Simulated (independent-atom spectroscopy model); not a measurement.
Peak areas are calculated for a homogeneous solid (computed cross sections, dipole angular factors, TPP-2M paths, tabulated binding energies of the elements, no chemical shifts). The TPP-2M gap parameter is set to 0, which shortens the paths if the solid is an insulator. Listed are full shells bound by more than 14 eV, with kinetic energy above 150 eV and area above 1 % of the strongest (a doublet is listed only if both partners pass the cuts on binding and kinetic energy, and then whole if its stronger partner passes 1 %); Auger lines and the 2s levels of N, O and F are left out, and shallow levels are bands in real solids. Conditions: photon energy 1486.7 eV, 45° between source and analyser; density 6.145 g/cm³.

Question: Which composition gives this spectrum?

| binding energy (eV) | relative intensity |
| --- | --- |
| 16.9 | 13.1 |
| 17.7 | 9.1 |
| 32.6 | 15.5 |
| 58.7 | 8.1 |
| 73.5 | 21.9 |
| 122.9 | 6.2 |
| 284.2 | 7.5 |
| 443.9 | 100.0 |
| 451.4 | 68.6 |
| 453.8 | 75.1 |
| 460.2 | 38.6 |
| 560.9 | 40.5 |
| 665.3 | 54.7 |
| 703.2 | 26.1 |
| 827.2 | 15.7 |

In this model the signal per atom, relative to the largest, is 1.00 for the peak at 443.9, 0.375 for the peak at 453.8, 0.0747 for the peak at 284.2.

A. Ti₂InC
B. Ti₃InC
C. Ti₂In₂C
D. Ti₂In₂C₃

Answer: A. Assignments: 16.9 In 4d5/2, 17.7 In 4d3/2, 32.6 Ti 3p, 58.7 Ti 3s, 73.5 In 4p, 122.9 In 4s, 284.2 C 1s, 443.9 In 3d5/2, 451.4 In 3d3/2, 453.8 Ti 2p3/2, 460.2 Ti 2p1/2, 560.9 Ti 2s, 665.3 In 3p3/2, 703.2 In 3p1/2, 827.2 In 3s. Intensity over signal per atom gives In 100.0/1.00 ≈ 100, Ti 75.1/0.375 ≈ 200, C 7.5/0.0747 ≈ 100, in the ratio 1 : 2 : 1.
